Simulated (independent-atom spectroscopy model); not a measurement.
**X-ray reflectivity of GaAs / HfN / SiC**

Model calculation of the specular X-ray reflectivity by Parratt recursion with Névot-Croce roughness and Henke factors; no beam divergence or background; θ is the grazing angle of incidence, not 2θ. Photon energy 10000 eV; layers from the top.

```
layer  density (g/cm³)  thickness (nm)  roughness of its top (nm)
 GaAs              4.7            2.28                       0.57
  HfN            12.28             4.8                       0.66
  SiC             3.21       substrate                       0.34
```

```csv
θ (°),log₁₀ R
0.1,-0.02
0.15,-0.04
0.2,-0.07
0.25,-0.22
0.3,-0.36
0.35,-0.55
0.4,-0.77
0.45,-1.05
0.5,-1.39
0.55,-1.78
0.6,-2.27
0.65,-2.84
0.7,-3.34
0.75,-3.39
0.8,-3.32
0.85,-3.36
0.9,-3.48
0.95,-3.64
1,-3.73
1.05,-3.70
1.1,-3.62
1.15,-3.56
1.2,-3.56
1.25,-3.61
1.3,-3.73
1.35,-3.91
1.4,-4.17
1.45,-4.55
1.5,-5.06
1.55,-5.31
1.6,-5.00
1.65,-4.75
1.7,-4.63
1.75,-4.61
1.8,-4.65
1.85,-4.75
1.9,-4.90
1.95,-5.09
2,-5.29
2.05,-5.45
```

The reflectivity stays below one half from 0.3° on. Away from its ends the grid shows 3 minima deeper than 0.02 in log₁₀ R, and log₁₀ R is -5.5 at 2.05°.
